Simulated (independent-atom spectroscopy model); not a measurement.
# Na₂MgNi₅O₁₀: electron backscattering and penetration

Material: Na₂MgNi₅O₁₀, density 4.582 g/cm³ (from a DFT-relaxed cell). Monte Carlo simulation with 6000 electron tracks, free-atom Dirac elastic cross sections and the Joy-Luo stopping power; no straggling, secondaries or channelling.

Input settings:

```yaml
task: "sem"
elements: ["Na", "Mg", "Ni", "O"]
counts: [2, 1, 5, 10]
density: 4.582   # g/cm^3
beam_energy: [5, 10, 30]   # keV
tilt: 0   # deg
```

Beam tilt 0° from the normal.

| beam (keV) | backscatter coefficient | mean exit energy / beam energy | depth holding 99 % of tracks (nm) | median deposition depth (nm) | radius holding 90 % of exits (nm) |
| --- | --- | --- | --- | --- | --- |
| 5 | 0.22 | 0.64 | 190 | 65 | 100 |
| 10 | 0.20 | 0.65 | 580 | 200 | 340 |
| 30 | 0.20 | 0.64 | 3700 | 1300 | 2300 |

Run: 1.3 s of CPU time on 1 thread of Intel(R) Xeon(R) Processor @ 2.60GHz (shared host), peak memory 0.87 GiB.
